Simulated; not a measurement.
Relaxed-ion elastic tensor of Nb2O5 in space group C2/c (No. 15; Nb on 8f, O on 8f, O on 4e, O on 8f) in GPa (Voigt order), the unnamed program at the PBEsol level (PAW); density 5.25 g/cm³, 12.00 Å³ per atom.

```
  283   92.8   79.7    0.0  -25.9    0.0
 92.8    194   75.0    0.0  -22.1    0.0
 79.7   75.0    167    0.0  -30.7    0.0
  0.0    0.0    0.0   85.4    0.0  -11.7
-25.9  -22.1  -30.7    0.0   47.9    0.0
  0.0    0.0    0.0  -11.7    0.0   51.6
```

Question: Is the crystal mechanically stable?

Answer: Yes: the smallest eigenvalue of C is 40.2 GPa.

Question: Work out the Voigt, Reuss and Hill averages.

Answer: K_V = 127, K_R = 105, K_H = 116; G_V = 63.4, G_R = 56.3, G_H = 59.8 GPa.

Question: Give Young's modulus, Poisson's ratio, Pugh's ratio and the universal anisotropy index.

Answer: E = 9KG/(3K + G) = 153 GPa; ν = 0.28; K/G = 1.93 (ductile by the Pugh limit of 1.75); A_U = 5G_V/G_R + K_V/K_R − 6 = 0.85.

Question: Estimate the sound speeds and the Debye temperature.

Answer: v_l = √((K + 4G/3)/ρ) = 6100 m/s, v_t = √(G/ρ) = 3380 m/s, mean 3760 m/s; Θ = (h/k)(3n/4πV)^(1/3) v_m = 489 K.

Question: Solve the Christoffel equation for the three sound speeds along x, y, z.

Answer: Eigenvalues of C_ijkl n_j n_l equal ρv². In km/s, slowest first: x 2.93, 3.13, 7.38; y 3.02, 4.12, 6.08; z 2.78, 4.03, 5.76.

Question: How much does each axis shrink under pressure?

Answer: Linear compressibilities β_i = Σ_j S_ij (j = 1 to 3): x 1.7, y 3.1, z 4.8 per TPa.

The workflow started from a Materials Project entry (that database holds measured and hypothetical structures alike); the Crystallography Open Database files this formula in space group No. 15, but the cells were not matched. Its standing as an ambient phase is unchecked. The PBEsol relaxation kept the symmetry of its start; phonons on a q-mesh show no instability. The run is not spin-polarised.

Potentials: the earlier of the program's two PAW sets. The files were generated under PBE; for other functionals the program regenerates the frozen cores, and for LDA and PBEsol the local potential too.
